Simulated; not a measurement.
KZnF3:
```yaml
crystal:
  lattice:
    - [4.07914, 0.00000, 0.00000]
    - [0.00000, 4.07914, 0.00000]
    - [0.00000, 0.00000, 4.07914]
  atoms:
    - { symbol: K, position: [0.00000, 0.00000, 0.00000] }
    - { symbol: Zn, position: [0.50000, 0.50000, 0.50000] }
    - { symbol: F, position: [0.50000, 0.50000, 0.00000] }
    - { symbol: F, position: [0.00000, 0.50000, 0.50000] }
    - { symbol: F, position: [0.50000, 0.00000, 0.50000] }
```

Relaxed with HSE06. Special points in fractions of this cell's reciprocal vectors: Γ (0.000, 0.000, 0.000); X (0.000, 0.500, 0.000); M (0.500, 0.500, 0.000); R (0.500, 0.500, 0.500).

Q: List the band energies nearest the valence-band maximum at these points for plane-wave PAW HSE06.

A: In eV from the valence-band maximum; about four levels below and three above (degenerate sets whole), none deeper than 8.9 eV; points with the same levels are listed once.

```json
[
 {"k": "Γ", "below": "-1.86 -1.86 -1.86 -1.58 -1.58 -1.58", "above": "6.28 11.19 11.19"},
 {"k": "X", "below": "-1.77 -1.77 -1.71 -1.67 -1.67", "above": "9.10 10.66 12.18"},
 {"k": "M", "below": "-1.77 -1.77 -1.28 0.00", "above": "10.67 12.61 12.61"},
 {"k": "R", "below": "-1.27 -1.27 -1.27 0.00 0.00", "above": "10.96 10.96 10.96"}
]
```

Space group Pm-3m (cubic perovskite). The HSE06 relaxation kept the symmetry of its start. The hybrid was solved on a coarse mesh, the path and, where they were found, the r²SCAN edge points; its band edges are the extreme levels among these.

Potentials: the later of the program's two PAW sets.
